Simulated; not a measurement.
GdIn:
```
GdIn
1.0
    3.79029     0.00000     0.00000
    0.00000     3.79029     0.00000
    0.00000     0.00000     3.78529
Gd In
1 1
Direct
  0.00000   0.00000   0.00000
  0.50000   0.50000   0.50000
```
Starting moments (μB, in the order of the atoms Gd In): 7.5 -0.1.

Relaxed with r²SCAN. Special points in fractions of this cell's reciprocal vectors: Γ (0.000, 0.000, 0.000); X (0.000, 0.500, 0.000); M (0.500, 0.500, 0.000); Z (0.000, 0.000, 0.500); R (0.000, 0.500, 0.500); A (0.500, 0.500, 0.500).

Problem. List the band energies nearest the Fermi level at these points for plane-wave PAW r²SCAN.

Solution. In eV from the Fermi level; about four levels below and three above (degenerate sets whole), none deeper than 8.9 eV; points with the same levels are listed once.

| k | below | above |
|---|---|---|
| Γ ↑ | -5.79 -5.79 -5.79 -5.78 -5.78 -5.78 -5.75 -1.01 -1.01 | 3.27 3.27 3.30 |
| X ↑ | -5.74 -5.74 -5.60 -4.54 -0.57 | 0.46 0.48 3.58 |
| M ↑ | -5.49 -1.47 -1.47 -0.97 | 2.03 2.03 4.63 |
| Z ↑ | -5.74 -5.74 -5.60 -4.54 -0.56 | 0.47 0.47 3.57 |
| R ↑ | -5.48 -1.47 -1.47 -0.96 | 2.01 2.02 4.64 |
| A ↑ | -2.82 -2.82 -2.82 -2.36 | 3.91 3.91 3.91 |
| Γ ↓ | -8.27 | 0.49 0.49 1.15 1.15 1.15 |
| X ↓ | -5.81 -3.89 | 1.04 1.06 1.17 |
| M ↓ | -5.55 -1.28 -1.28 | 0.58 1.17 1.32 1.32 |
| Z ↓ | -5.80 -3.89 | 1.04 1.04 1.17 |
| R ↓ | -5.54 -1.28 -1.28 | 0.58 1.17 1.32 1.32 |
| A ↓ | -2.92 -2.62 -2.62 -2.62 | 1.35 1.35 1.35 |

Space group P4/mmm; the relaxed cell is tetragonal but nearly cubic, close to the CsCl type (Pm-3m). The workflow started from an entry of the Crystallography Open Database (COD), which files this formula under 2 space groups. Its standing as an ambient phase is unchecked. The r²SCAN relaxation kept the symmetry of its start; its stability against distortions is not shown here. The final state is ferromagnetic, the only order run, not a proven ground state. The cell computed holds one magnetic atom, so no antiferromagnetic order was within reach. The 4f shell is in the valence, and the state reached may lie above the lowest one. Other orbital occupations within this spin state were not tried. No Hubbard U is applied. Point labels follow the tetragonal cell. Scalar-relativistic: spin–orbit coupling is off unless named, which matters more the heavier the elements.

Potentials: the later of the program's two PAW sets.
